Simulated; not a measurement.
Single points with r2SCAN, PAW, spin-restricted, at the geometries given.

**Question.** Rank them by pressure, from most stretched to most compressed.
A.
GaGe2 (500 eV, 8×8×8 mesh on the cell that ran, as a rule the primitive one, fermi-dirac 0.1 eV)
```cif
data_structure
_symmetry_space_group_name_H-M 'Cmcm'
_symmetry_Int_Tables_number 63
_cell_length_a 3.7919
_cell_length_b 14.9853
_cell_length_c 3.7632
_cell_angle_alpha 90.000
_cell_angle_beta 90.000
_cell_angle_gamma 90.000
_cell_volume 213.84
loop_
_atom_site_label
_atom_site_type_symbol
_atom_site_symmetry_multiplicity
_atom_site_Wyckoff_symbol
_atom_site_fract_x
_atom_site_fract_y
_atom_site_fract_z
_atom_site_occupancy
Ge1 Ge 4 c 0.00000 0.75000 0.25000 1
Ga1 Ga 4 c 0.50000 0.60600 0.25000 1
Ge2 Ge 4 c 0.50000 0.94100 0.25000 1
```
B.
SrCd2Ge2 (500 eV, 10×10×10 mesh on the cell that ran, as a rule the primitive one, fermi-dirac 0.0285 eV)
```
Sr Ge Cd
1.0
    -2.31565    2.31565    5.90591
     2.31565   -2.31565    5.90591
     2.31565    2.31565   -5.90591
Sr Ge Cd
1 2 2
Direct
  0.00000 0.00000 0.00000
  0.39100 0.39100 0.00000
  0.60900 0.60900 0.00000
  0.75000 0.25000 0.50000
  0.25000 0.75000 0.50000
```
C.
RbLaS2 (500 eV, 7×7×7 mesh on the cell that ran, as a rule the primitive one, fermi-dirac 0.0201 eV)
Space group R-3m:H (No. 166). a = 4.215 Å, b = 4.215 Å, c = 23.278 Å, α = 90.00°, β = 90.00°, γ = 120.00°
```tsv
atom	site	symmetry	x	y	z
La	3b	-3m	0.6667	0.3333	0.8333
S	6c	3m	0.3333	0.6667	0.8988
Rb	3a	-3m	0.0000	0.0000	0.0000
```

**Answer.** B (-2.7 GPa), C (2.3 GPa), A (5.3 GPa).

Origins: RbLaS2, a known structure type with other elements, at an estimated volume; SrCd2Ge2, a database entry at a rescaled volume; GaGe2, a known structure type with other elements, at an estimated volume.

Timing: 3 timed runs behind this (inputs of 4 to 6 atoms) took 50 s to 2.3 min of wall time each, on one thread (processor not recorded). The program was a development build.
